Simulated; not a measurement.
## YCl3: a bulk modulus from differences

It was reached by relaxing an invented guess, and it needn't be the stable form of this composition.

The calculation used an electronic-structure code, DFT PBE, scalar-relativistic, plane waves, PAW. Cutoff 420 eV, Γ-centred 4×4×4 mesh (8-atom cell), Gaussian smearing of 0.02 eV, no spin polarisation.

```cif
data_structure
_symmetry_space_group_name_H-M 'P4/mbm'
_symmetry_Int_Tables_number 127
_cell_length_a 7.2357
_cell_length_b 7.2357
_cell_length_c 5.2876
_cell_angle_alpha 90.000
_cell_angle_beta 90.000
_cell_angle_gamma 90.000
_cell_volume 276.83
loop_
_atom_site_label
_atom_site_type_symbol
_atom_site_symmetry_multiplicity
_atom_site_Wyckoff_symbol
_atom_site_fract_x
_atom_site_fract_y
_atom_site_fract_z
_atom_site_occupancy
Y1 Y 2 a 0.50000 0.50000 0.00000 1
Cl1 Cl 4 g 0.81763 0.31763 0.00000 1
Cl2 Cl 2 b 0.50000 0.50000 0.50000 1
```

The cell was set to several volumes, with shape and atoms relaxed at each where symmetry leaves them free. Pressure is positive in compression, and energies count from the lowest row.

| row | V (Å³/atom) | P (GPa) | ΔE (meV/atom) | gap on mesh (eV) |
| --- | --- | --- | --- | --- |
| 1 | 30.452 | 4.47 | 48.2 | 4.05 |
| 2 | 31.490 | ? | ? | ? |
| 3 | 32.528 | 1.73 | 9.8 | 4.04 |
| 4 | 33.566 | 0.73 | 2.2 | 4.02 |
| 5 | 34.604 | -0.01 | 0.0 | 4.00 |
| 6 | 35.642 | -0.56 | 1.9 | 3.98 |
| 7 | 36.680 | -0.88 | 6.5 | 3.96 |
| 8 | 38.064 | -1.13 | 15.1 | 3.93 |

Question: Find B = −V·ΔP/ΔV from rows 4 and 6 and from rows 1 and 3, and from the two its slope B′ and its value B0 at zero pressure.

Answer: Rows 4 and 6 give −(33.566 + 35.642)/2 × (-0.56 − (0.73))/(35.642 − 33.566) = 21.5 GPa at a mean pressure of 0.08 GPa. Rows 1 and 3 give −(30.452 + 32.528)/2 × (1.73 − (4.47))/(32.528 − 30.452) = 41.6 GPa at a mean pressure of 3.10 GPa. So B′ = (41.6 − 21.5)/(3.10 − (0.08)) = 6.66 and B0 = 21.5 − 6.66 × (0.08) = 21.0 GPa. A third-order Birch–Murnaghan fit to all the energies gives B0 = 19.9 GPa and B′ = 9.7.

Question: Estimate the pressure and energy of row 2.

Answer: From row 5, V0 = 34.604 × (1 + (-0.01)/21.0) = 34.588 Å³/atom. Murnaghan's form P = (B0/B′)·[(V0/V)^B′ − 1] gives (21.0/6.66) × [(34.588/31.490)^6.66 − 1] = 2.74 GPa; the computed pressure is 2.91 GPa, so the estimate is off by -0.17 GPa. The work of compression from row 3, with the mean of the two pressures, gives ΔE = 9.8 + (2.74 + 1.73)/2 × (32.528 − 31.490)/160.2 × 1000 = 24.3 meV/atom (1 eV/Å³ = 160.2 GPa); the computed value is 24.6 meV/atom.

Question: Fit the gap against pressure through the other rows and estimate it at the computed pressure of row 2.

Answer: Over the 7 rows the mean pressure is 0.6214 GPa and the mean gap is 3.997 eV. The sums of products of deviations are S_xx = 23.17 and S_xy = 0.4452, so the slope is 0.4452/23.17 = 0.01921 (r = 0.87, rms misfit 0.02 eV). At 2.91 GPa the line gives 3.997 + (0.01921) × (2.91 − 0.6214) = 4.04 eV. The computed value is 4.05 eV, so the line is off by -0.01 eV, no more than the largest miss among the fitted rows (0.03 eV). The rows follow a line poorly: the gap bends, or the lowest transition changes along the series.

Kohn–Sham gaps at this level usually fall short of measured ones. All volumes keep the k mesh of the relaxed cell. A later test with randomly moved atoms came back to the same energy, though modes that don't fit the test's cell weren't probed.

Wall-clock times with 8 atoms in the input, where recorded: PBE fixed-volume relaxation (7 runs), 41 s to 1.8 min each; PBE cell relaxation, 99 s. They ran on one thread of Intel Xeon at 2.7 GHz. Launch command: `dft run input.yaml --threads 1 --pin off --max-ram 2560MiB --backend cpu --events-out ev --progress --plain --runs-dir out`. Each time covers all that its run computed. The hosts were shared, and the program was a development build.
